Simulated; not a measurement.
Relaxed-ion elastic tensor of CoP (CsCl type, Pm-3m) in GPa (Voigt order), DFT-PBEsol with PAW potentials; density 7.05 g/cm³, 10.60 Å³ per atom.

```
 243   203   203   0.0   0.0   0.0
 203   243   203   0.0   0.0   0.0
 203   203   243   0.0   0.0   0.0
 0.0   0.0   0.0  74.1   0.0   0.0
 0.0   0.0   0.0   0.0  74.1   0.0
 0.0   0.0   0.0   0.0   0.0  74.1
```

Is the crystal mechanically stable?

Yes: the smallest eigenvalue of C is 39.2 GPa.

Work out the Voigt, Reuss and Hill averages.

K_V = 216, K_R = 216, K_H = 216; G_V = 52.3, G_R = 35.1, G_H = 43.7 GPa.

Give Young's modulus, Poisson's ratio, Pugh's ratio and the universal anisotropy index.

E = 9KG/(3K + G) = 123 GPa; ν = 0.41; K/G = 4.95 (ductile by the Pugh limit of 1.75); A_U = 5G_V/G_R + K_V/K_R − 6 = 2.45.

Estimate the sound speeds and the Debye temperature.

v_l = √((K + 4G/3)/ρ) = 6240 m/s, v_t = √(G/ρ) = 2490 m/s, mean 2820 m/s; Θ = (h/k)(3n/4πV)^(1/3) v_m = 382 K.

Give the Zener ratio and Young's modulus along [100], [110] and [111].

A = 2C44/(C11 − C12) = 3.78; 1/E = S11 − 2(S11 − S12 − S44/2)Γ with Γ = 0, 1/4, 1/3 gives 57.1, 123, 200 GPa.

A made-up cell: these elements were put on the sites of a structure type; neither database checked (COD, Materials Project) lists it. COD files the formula under space group No. 62, so this cell is another polymorph or a model. Whether it is the stable phase at ambient conditions was not checked. The cell was relaxed with PBEsol under the symmetry of its start; of distortions, only those at the zone centre were tested. The workflow began spin-polarised and lost its moments. As this level gives no gap, shear constants depend on the k-mesh and smearing (Fermi–Dirac, 0.1 eV here). On the denser mesh and wider smearing of the elastic run this cell carries a stress of 0.6 GPa.

Potentials: the earlier of the program's two PAW sets. The files were generated under PBE; for other functionals the program regenerates the frozen cores, and for LDA and PBEsol the local potential too.
